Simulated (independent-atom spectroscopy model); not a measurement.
## Data sheet for CaGa₂P₂ from an independent-atom model

Density 3.827 g/cm³ (from a DFT-relaxed cell); formula mass 241 g/mol; mass fractions Ca 16.6 %, Ga 57.7 %, P 25.7 %.

**Electron mean free paths.** Computed with TPP-2M (inelastic) and free-atom Dirac partial waves (elastic, transport); the effective attenuation length for overlayers is L = λ(1 − 0.738 ω) with albedo ω = λ/(λ + λ_tr). The TPP-2M gap parameter is set to 0, which shortens the paths if the solid is an insulator. Both formulas are extrapolated above 2 keV.

TPP-2M valence count per formula unit: 18; free-electron plasmon energy 15.4 eV.

```tsv
energy (eV)	inelastic λ (nm)	elastic (nm)	transport (nm)	albedo	attenuation length (nm)
100	0.532	0.381	0.931	0.364	0.389
300	0.969	0.621	2.09	0.316	0.743
352	1.08	0.678	2.49	0.302	0.838
500	1.38	0.823	3.62	0.276	1.10
1000	2.31	1.25	8.67	0.210	1.95
3000	5.56	2.56	42.2	0.116	5.08
5000	8.49	3.70	93.4	0.083	7.96
5220	8.80	3.82	100	0.081	8.27
```

**Core-loss edges.** Simulated for a thin specimen: atoms × partial cross section (first Born approximation, Dirac-Hartree-Slater continuum), single scattering, no white lines or giant resonances. The tabulated P 2p energy lies about 5 eV above that of elemental phosphorus, near the values of phosphates. Listed are K, p, d and f edges from 35 to 3200 eV; where a pair is split by more than 0.35 of the window only the lower edge is given, and overlap of windows is ignored.

Conditions: 100 keV beam, collection semi-angle 50 mrad, window 100 eV.

```csv
edge (eV),assignment,relative intensity,cross section (b)
100,"Ga M2,3",29.6,30600
135,"P L2,3",100.0,103000
346,"Ca L2,3",10.7,22000
1116,"Ga L2,3",1.8,1820
2146,P K,0.11,114
```

**Electron-excited X-ray lines.** Line intensities are computed for a thin foil, without absorption or detector efficiency. Only a fixed set of main lines is modelled (Kα, Kβ; from Sc Lℓ, Lη, Lα, Lβ1-4,6,15, Lγ1-3; from Gd Mα and Mβ, which are rough), and Siegbahn partners within 80 eV are merged at their weighted mean. Lines under 0.5 % are left out.

Conditions: 200 keV beam, spectrum up to 20 keV.

| energy (keV) | assignment | relative intensity |
| --- | --- | --- |
| 0.957 | Ga Lℓ | 5.2 |
| 0.984 | Ga Lη | 2.2 |
| 1.098 | Ga Lα1,2 | 100.0 |
| 1.125 | Ga Lβ1 | 45.5 |
| 1.193 | Ga Lβ3,4 | 5.6 |
| 2.010 | P Kα1,2 | 93.5 |
| 2.136 | P Kβ1,3 | 4.2 |
| 3.690 | Ca Kα1,2 | 52.5 |
| 4.013 | Ca Kβ1,3 | 6.6 |
| 9.243 | Ga Kα1,2 | 92.1 |
| 10.263 | Ga Kβ1,3 | 12.9 |

**Photon attenuation.** Computed as the mass-weighted sum of elemental attenuation coefficients from the Elam tables.

| hν (keV) | μ/ρ (cm²/g) | half-value layer (mm) | photo (%) | coherent (%) | incoherent (%) |
| --- | --- | --- | --- | --- | --- |
| 3.31 | 650.8 | 0.00278 | 99.5 | 0.5 | 0.0 |
| 15 | 57.42 | 0.0315 | 98.5 | 1.3 | 0.2 |
| 17.48 | 37.96 | 0.0477 | 98.1 | 1.6 | 0.3 |
| 20 | 26.22 | 0.0691 | 97.6 | 1.9 | 0.4 |
| 50 | 2.072 | 0.874 | 87.6 | 5.9 | 6.6 |
| 59.54 | 1.303 | 1.39 | 82.6 | 7.0 | 10.4 |
| 72.3 | 0.7998 | 2.26 | 75.1 | 8.1 | 16.8 |
| 100 | 0.3907 | 4.64 | 57.4 | 9.4 | 33.2 |
| 140.5 | 0.2208 | 8.20 | 36.0 | 8.9 | 55.1 |
| 589 | 0.07761 | 23.3 | 1.7 | 1.6 | 96.7 |
